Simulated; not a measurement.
Input file of a DFT run on PaGe3 with the program:

```yaml
crystal:
  lattice:
    - [4.1851697362, 0.0, 0.0]
    - [0.0, 4.1851697362, 0.0]
    - [0.0, 0.0, 4.1851697362]
  atoms:
    - { symbol: Pa, position: [0.0, 0.0, 0.0], spin: 0.05 }
    - { symbol: Ge, position: [0.0, 0.5, 0.5] }
    - { symbol: Ge, position: [0.5, 0.5, 0.0] }
    - { symbol: Ge, position: [0.5, 0.0, 0.5] }
basis:
  ecutwfc: 420
  ecutrho_ratio: 4
kpoints:
  mp_grid: { grid: [8, 8, 8] }
hamiltonian:
  xc: pbesol
scf:
  occupations: { method: gaussian, width: 0.05 }
output:
  forces: true
  stress: true
  eigenvalues: true
  populations: true
magnetization:
  spin_polarized: true
```

The structure was built from a prototype; whether the compound forms in it isn't claimed.

What the program printed, in part:

```
band count auto-derived: 37 (N_el = 55.0; filled up to band 28; 34 by the electrons, moments and atoms)
Pseudopotentials: kind: paw
Pseudopotential: Pa, paw, valence charge 13, recommended cutoff 420 eV (normal), Pa.paw
Pseudopotential: Ge, paw, valence charge 14, recommended cutoff 420 eV (normal), Ge.paw
Crystal: 4 atoms, lattice volume = 73.306 Å³
Basis set: ecut = 420 eV, 1365 PW (Γ), exchange–correlation on 60×60×60 points (8 copies of the dense FFT grid, shifted against one another)
Bands: 37, of which v1, the nominal top of the filled ones, is band 28 counted from 1 (27 counted from 0)
Symmetry: 48 space group operations
Space group: Pm-3m (ITA 221), of the structure as read, at distance tolerance 4.2e-5 Å
Magnetic group: BNS 221.92 (UNI 1594), of the structure as read, at distance tolerance 4.2e-5 Å
k-points: 35 of 512
Initial density: superposition of atomic densities (chi_scale 0.1, normalization cell, long waves kept (reshape's long-wave potential 0.00 eV rms))
Starting moments: Σ|m| = 0.05 μB on 1 of 4 sites
Initial wavefunctions: pseudopotential atomic-orbital guess
Functional: x = pbesol(κ = 0.804, μ = 0.12346), c = pbesol(β = 0.046)
```

SCF trace (energy estimate counted from the last row):
| iteration | ΔE (eV) | density residual (eV) |
| --- | --- | --- |
| 1 | -0.773 | 2.11e0 |
| 2 | -0.303 | 9.43e-1 |
| 3 | 0.018 | 2.74e-2 |
| 4 | 0.013 | 3.92e-3 |
| 5 | 1.4e-03 | 5.43e-4 |
| 6 | 6.5e-05 | 5.38e-5 |
| 7 | 0.000 | 6.24e-7 |
| 8 | 0.000 | 3.95e-8 |
| 9 | 0.000 | 2.78e-8 |

```
SCF 1 converged in 9 iterations: F = -26229.492673 eV  dr2 = 2.78e-8
SCF converged after 9 iterations
Magnetization:  0.0000 μB (27.5000 up, 27.5000 down)
Absolute magnetization: 0.0000 μB (∫|ρ↑−ρ↓|, with the PAW one-centre terms)
Per-site moments (μB) at R_I (Å): [(0.00000, 1.22074), (0.00000, 1.22074), (0.00000, 1.22074), (0.00000, 1.22074)]
Free energy (F): -26229.492673 eV
E sigma→0 (E₀):  -26229.491813 eV
Entropy (-TS):   -0.001719 eV (-0.430 meV/atom)
Fermi energy:    15.582874 eV
--- Forces (eV/Å), atoms counted from 1 ---
  atom   1  Pa     0.00000000     0.00000000     0.00000000
  atom   2  Ge     0.00000000     0.00000000     0.00000000
  atom   3  Ge     0.00000000     0.00000000     0.00000000
  atom   4  Ge     0.00000000     0.00000000     0.00000000
--- Stress (GPa, compression-positive) ---
        2.548673       0.000000       0.000000
        0.000000       2.548673       0.000000
        0.000000       0.000000       2.548673
  P = ⅓ Tr σ = 2.5487 GPa (25.487 kbar)
--- Löwdin populations: 4 sites ---
  site symbol       q [e]    m [muB]
     0     Pa     13.6599     0.0000
     1     Ge     13.7510     0.0000
     2     Ge     13.7510     0.0000
     3     Ge     13.7510     0.0000
```

In short (PBEsol): pressure 2.5 GPa, gap on the mesh zero (metallic), no spin moment left.

Total energies depend on the potentials used, so only differences within one code and one set of settings carry meaning.

Scalar-relativistic only: spin–orbit splittings of the heavy atoms' levels are missing. The starting moments died out; a magnetic state reached from other starts isn't excluded.

Cost: of two timed runs behind this (inputs of 4 atoms), the shorter took 2.6 s of wall time and the longer 4.3 s, on 4 threads (processor not recorded). For example: PBEsol single point, 2.6 s. The program was a development build.
